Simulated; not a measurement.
Input file for the program:

Input:
```yaml
crystal:
  lattice:
    - [7.3174500797, 0.0, 0.0]
    - [-3.6587250398, 6.3370976599, 0.0]
    - [0.0, 0.0, 4.2770685706]
  atoms:
    - { symbol: La, position: [0.6666666667, 0.3333333333, 0.75] }
    - { symbol: La, position: [0.3333333333, 0.6666666667, 0.25] }
    - { symbol: Cl, position: [0.6146537291, 0.7001579645, 0.75] }
    - { symbol: Cl, position: [0.3853462709, 0.2998420355, 0.25] }
    - { symbol: Cl, position: [0.9144957646, 0.6146537291, 0.25] }
    - { symbol: Cl, position: [0.0855042354, 0.3853462709, 0.75] }
    - { symbol: Cl, position: [0.2998420355, 0.9144957646, 0.75] }
    - { symbol: Cl, position: [0.7001579645, 0.0855042354, 0.25] }
kpoints:
  mp_grid: { grid: [5, 5, 7] }
basis: { xc_grid: 2 }
hamiltonian:
  xc: lda
  pseudopotentials: { kind: paw }
scf:
  occupations: { method: gaussian, width: 0.01 }
relax:
  f_tol: 0.002
  max_steps: 60
  cell: { stress_tol: 0.008 }
output: { eigenvalues: true }
```

Output (shortened):

```
Pseudopotential: La, paw, valence charge 11
Pseudopotential: Cl, paw, valence charge 7
Functional definition: SPW92
Crystal: 8 atoms, lattice volume = 198.334 Å³
Basis set: ecut = 420 eV, 3915 PW (Γ), exchange–correlation on 100×100×60 points (8 copies of the dense FFT grid, shifted against one another)
Bands: 40, of which v1, the nominal top of the filled ones, is band 32 counted from 1 (31 counted from 0)
Symmetry: 12 space group operations
Space group: P63/m (ITA 176), of the structure as read, at distance tolerance 5.8e-5 Å
k-points: 20 of 175
SCF iter   1: F=—  HF=-18436.407424 eV  |F-HF|=—  |Δ(HF+E_count)|=         —  Δρ=7.31e-3  dr2=1.15e-1  ethr=1.77e-3  ⟨swp⟩=5.7  Hψ=3069  notcnv=0
preconditioner: auto → Resta (q_TF=auto, 2.260 Å⁻¹)
SCF iter   2: F=—  HF=-18436.376290 eV  |F-HF|=—  |Δ(HF+E_count)|=   3.11e-2  Δρ=3.41e-3  dr2=1.49e-2  ethr=1.80e-4  ⟨swp⟩=3.5  Hψ=1820  notcnv=0  defer=1
SCF iter   3: F=—  HF=-18436.374780 eV  |F-HF|=—  |Δ(HF+E_count)|=   1.51e-3  Δρ=1.02e-3  dr2=1.36e-3  ethr=2.33e-5  ⟨swp⟩=2.9  Hψ=1471  notcnv=0  defer=1
SCF iter   4: F=—  HF=-18436.374866 eV  |F-HF|=—  |Δ(HF+E_count)|=   8.58e-5  Δρ=1.15e-4  dr2=3.94e-5  ethr=2.12e-6  ⟨swp⟩=3.0  Hψ=1086  notcnv=0  defer=2
SCF iter   5: F=—  HF=-18436.374820 eV  |F-HF|=—  |Δ(HF+E_count)|=   4.58e-5  Δρ=2.52e-5  dr2=4.60e-6  ethr=6.16e-8  ⟨swp⟩=2.8  Hψ=1444  notcnv=0  defer=1
SCF iter   6: F=—  HF=-18436.374822 eV  |F-HF|=—  |Δ(HF+E_count)|=   1.62e-6  Δρ=8.37e-6  dr2=3.88e-7  ethr=7.19e-9  ⟨swp⟩=2.0  Hψ=1156  notcnv=0  defer=1
SCF iter   7: F=-18436.374822 eV  HF=-18436.374822 eV  |F-HF|=1.87e-9  |Δ(HF+E_count)|=   1.34e-7  Δρ=2.73e-6  dr2=2.75e-8  ethr=1.56e-10  ⟨swp⟩=8.1  Hψ=3661  notcnv=0
SCF 1 converged in 7 iterations: F = -18436.374822 eV  dr2 = 2.75e-8
relax step   1: F+E_penalty+E_count = -18436.37482183 eV  Δ(F+E_penalty+E_count) = +0.000e0 eV  max|allowed force component| = 9.868e-4 eV/Å  Δτ_max = 0.0000 Å  P = -0.006 GPa  Ω = 198.334 Å³  (7 SCF iters, dr2 threshold 1.00e-7 eV, accepted)
Crystal: 8 atoms, lattice volume = 198.270 Å³
iter 1 solved again at ethr=8.78e-9 eV; its pass at ethr=3.10e-3 eV (dr2=5.62e-6 eV) is discarded
SCF iter   1: F=—  HF=-18436.374837 eV  |F-HF|=—  |Δ(HF+E_count)|=         —  Δρ=3.95e-5  dr2=5.62e-6  ethr=8.78e-9  ⟨swp⟩=3.0  Hψ=4846  notcnv=0
preconditioner: auto → Resta (q_TF=auto, 2.260 Å⁻¹)
SCF iter   2: F=—  HF=-18436.374836 eV  |F-HF|=—  |Δ(HF+E_count)|=   1.48e-6  Δρ=1.95e-5  dr2=1.35e-6  ethr=8.77e-9  ⟨swp⟩=2.4  Hψ=1171  notcnv=0
SCF iter   3: F=—  HF=-18436.374835 eV  |F-HF|=—  |Δ(HF+E_count)|=   4.50e-7  Δρ=3.94e-6  dr2=6.91e-8  ethr=2.11e-9  ⟨swp⟩=2.0  Hψ=1160  notcnv=0
SCF iter   4: F=—  HF=-18436.374835 eV  |F-HF|=—  |Δ(HF+E_count)|=   1.27e-8  Δρ=1.29e-6  dr2=7.02e-9  ethr=1.08e-10  ⟨swp⟩=2.1  Hψ=1225  notcnv=0
SCF iter   5: F=—  HF=-18436.374835 eV  |F-HF|=—  |Δ(HF+E_count)|=  1.49e-10  Δρ=4.71e-7  dr2=1.08e-9  ethr=1.10e-11  ⟨swp⟩=2.0  Hψ=1378  notcnv=0
SCF iter   6: F=-18436.374835 eV  HF=-18436.374835 eV  |F-HF|=6.55e-11  |Δ(HF+E_count)|=  4.58e-10  Δρ=1.13e-7  dr2=4.96e-11  ethr=1.00e-12  ⟨swp⟩=4.0  Hψ=2520  notcnv=0
SCF 2 converged in 6 iterations: F = -18436.374835 eV  dr2 = 4.96e-11
relax step   2: F+E_penalty+E_count = -18436.37483548 eV  Δ(F+E_penalty+E_count) = -1.365e-5 eV  max|allowed force component| = 6.905e-4 eV/Å  Δτ_max = 0.0006 Å  P = -0.001 GPa  Ω = 198.270 Å³  energy of the carried Pulay correction = +1.710e-6 eV  (6 SCF …
Crystal: 8 atoms, lattice volume = 198.270 Å³
iter 1 solved again at ethr=5.83e-8 eV; its pass at ethr=3.10e-3 eV (dr2=3.73e-5 eV) is discarded
SCF iter   1: F=—  HF=-18436.374902 eV  |F-HF|=—  |Δ(HF+E_count)|=         —  Δρ=6.18e-7  dr2=4.60e-10  ethr=5.83e-8  ⟨swp⟩=7.6  Hψ=6347  notcnv=0
preconditioner: auto → Resta (q_TF=auto, 2.260 Å⁻¹)
SCF iter   2: F=—  HF=-18436.374833 eV  |F-HF|=—  |Δ(HF+E_count)|=   6.88e-5  Δρ=3.49e-7  dr2=2.21e-10  ethr=1.00e-12  ⟨swp⟩=4.0  Hψ=2680  notcnv=0
SCF iter   3: F=—  HF=-18436.374833 eV  |F-HF|=—  |Δ(HF+E_count)|=  3.27e-11  Δρ=2.27e-7  dr2=7.30e-11  ethr=1.00e-12  ⟨swp⟩=1.0  Hψ=800  notcnv=0
SCF iter   4: F=—  HF=-18436.374833 eV  |F-HF|=—  |Δ(HF+E_count)|=  7.28e-12  Δρ=7.48e-8  dr2=1.52e-11  ethr=1.00e-12  ⟨swp⟩=1.4  Hψ=976  notcnv=0
SCF iter   5: F=—  HF=-18436.374833 eV  |F-HF|=—  |Δ(HF+E_count)|=  1.09e-11  Δρ=6.21e-8  dr2=9.84e-12  ethr=1.00e-12  ⟨swp⟩=1.0  Hψ=800  notcnv=0
SCF iter   6: F=-18436.374833 eV  HF=-18436.374833 eV  |F-HF|=7.28e-12  |Δ(HF+E_count)|=  1.09e-11  Δρ=2.50e-8  dr2=1.49e-12  ethr=1.00e-12  ⟨swp⟩=4.0  Hψ=3320  notcnv=0
SCF 3 converged in 6 iterations: F = -18436.374833 eV  dr2 = 1.49e-12
relax step   3: F+E_penalty+E_count = -18436.37483290 eV  Δ(F+E_penalty+E_count) = +2.590e-6 eV  max|allowed force component| = 6.904e-4 eV/Å  Δτ_max = 0.0000 Å  P = -0.001 GPa  Ω = 198.270 Å³  stress off target by 7.48e-3 GPa  SCF on the basis re-selected at …
basis re-selected at this cell: Δ(F+E_penalty+E_count) = +2.590e-6 eV, ΔP =  0.000 GPa vs the last step
the relaxation is at rest under the 12 symmetry operations that the run kept from its start: a minimum is not shown …
SCF converged after 6 iterations
Stability not checked: this state was not tested for a lower state beside it, because too few of the mixer's solves of this state at the end of the SCF gave a …
Free energy (F): -18436.374833 eV
Harris-Foulkes:  -18436.374833 eV  (|F-HF|=7.28e-12)
Internal energy: -18436.374833 eV  (E = F + TS)
E sigma→0 (E₀):  -18436.374833 eV
Fermi energy:    6.661793 eV
--- Per-component energies (eV) ---
  E_band       = -207.136264
  E_kinetic    = 1353.717745
  E_local      = -2355.055576  (includes V_loc(G=0)·N_el)
  E_nonlocal   = 381.470781
  E_hartree    = 782.444554
  E_xc         = -914.985925
  E_vxc        = -1027.135249  (∫ρ·V_xc dr)
  E_paw        = -14240.440923  (= ΣΔE_a)
  E_vpaw       = -125.023671  (= ΣTr[D̂ρ^β])
  E_aug_tail   = 0.000589  (compensation charges beyond the density's cutoff)
  E_ewald      = -3445.314461
  E_core_change = 1.788383  (= ΣΔE_core)
  E_smearing   =  0.000000  (= −TS)
  E_closure    =  0.000000  (closes the sum)
  Σ components = -18436.374833   (vs F -18436.374833, Δ=0.00e0)
  [band-id]    e_kinetic+e_local+e_nonlocal+2·e_hartree+e_vxc+e_vpaw+e_augmentation_tail = -207.136274   (vs E_band -207.136264, Δ=-9.56e-6)
--- Forces (eV/Å), atoms counted from 1 ---
  atom   1  La     0.00000000     0.00000000     0.00000000
  atom   2  La     0.00000000     0.00000000     0.00000000
  atom   3  Cl     0.00051980    -0.00048056     0.00000000
  atom   4  Cl    -0.00051980     0.00048056     0.00000000
  atom   5  Cl     0.00067608     0.00020988     0.00000000
  atom   6  Cl    -0.00067608    -0.00020988     0.00000000
  atom   7  Cl     0.00015628     0.00069044     0.00000000
  atom   8  Cl    -0.00015628    -0.00069044     0.00000000
  max |Σ_I F_I| component: 1.08e-19 eV/Å
--- Stress (GPa, compression-positive) ---
       -0.005960       0.000000       0.000000
        0.000000      -0.005960       0.000000
        0.000000       0.000000       0.007484
  P = ⅓ Tr σ = -0.0015 GPa (-0.015 kbar)
--- Band table (eV; the first three rows and the last of 20) ---
  k-point 0: bands = ["-25.8208", "-25.7999", "-10.3910", "-10.3910", "-9.8789", "-9.8789", "-9.4981", "-9.4219", "-9.1645", "-8.1682", "-7.9160", "-7.9160", "-7.3526", "-7.3526", "1.4916", "1.6440", "2.1422", "2.1422", "2.5546", "2.5546", "2.6600", "2.8773", …
  k-point 1: bands = ["-25.8159", "-25.7970", "-10.3249", "-10.3249", "-9.8863", "-9.8385", "-9.8385", "-9.7809", "-8.6596", "-7.9787", "-7.9787", "-7.9125", "-7.4484", "-7.4484", "1.5234", "1.8306", "2.1296", "2.1296", "2.1443", "2.1443", "2.7188", "2.9322", …
  k-point 2: bands = ["-25.8043", "-25.7912", "-10.3233", "-10.2251", "-10.1451", "-10.1451", "-9.7576", "-9.7576", "-8.1095", "-8.1095", "-8.0976", "-7.6949", "-7.6949", "-7.5688", "1.6593", "1.8350", "1.8350", "2.1127", "2.1127", "2.2911", "2.8991", …
  k-point 19: bands = ["-25.7912", "-25.7903", "-10.6326", "-10.6288", "-9.9888", "-9.7320", "-9.6271", "-9.5720", "-8.3983", "-8.3367", "-8.1643", "-7.9349", "-7.3772", "-7.3391", "1.3068", "1.4891", "1.5971", "1.9745", "2.2396", "2.2943", "2.9370", …
--- Relaxed structure (2 steps of the walk, 2 accepted, 1 SCFs on fresh bases) ---
  F+E_penalty+E_count = -18436.37483290 eV   max|allowed force component| = 6.904e-4 eV/Å   (the final SCF, on the basis selected at the relaxed cell)
  cell:  # Å, volume = 198.2705 Å³
    - [7.315299693991724, -2.8859042815943613e-11, 0.0]
    - [-3.657649846970869, 6.3352353713077925, 0.0]
    - [0.0, 0.0, 4.2782202521540835]
  atoms:
    - { symbol: La, position: [0.6666666666666667, 0.3333333333333333, 0.7499999999999999] }
    - { symbol: La, position: [0.33333333333333326, 0.6666666666666667, 0.25] }
    - { symbol: Cl, position: [0.6147278752467156, 0.700243112250303, 0.7499999999999999] }
    - { symbol: Cl, position: [0.38527212475328443, 0.2997568877496971, 0.25] }
    - { symbol: Cl, position: [0.9144847629964125, 0.6147278752467156, 0.25] }
    - { symbol: Cl, position: [0.08551523700358737, 0.3852721247532846, 0.7499999999999999] }
    - { symbol: Cl, position: [0.299756887749697, 0.9144847629964127, 0.7499999999999999] }
    - { symbol: Cl, position: [0.7002431122503029, 0.08551523700358742, 0.25] }
```

Cost: very roughly 29 core-seconds on shared cores.

Space group P6_3/m. The workflow started from a Materials Project entry (that database holds measured and hypothetical structures alike); the Crystallography Open Database copy checked does not list it. Whether it is the stable phase at ambient conditions was not checked. Symmetry was held in the LDA relaxation; whether a distortion lowers the energy is not shown. Scalar-relativistic: spin–orbit coupling is off unless named, which matters more the heavier the elements.

Potentials: the later of the program's two PAW sets.

The program is a plane-wave DFT code.
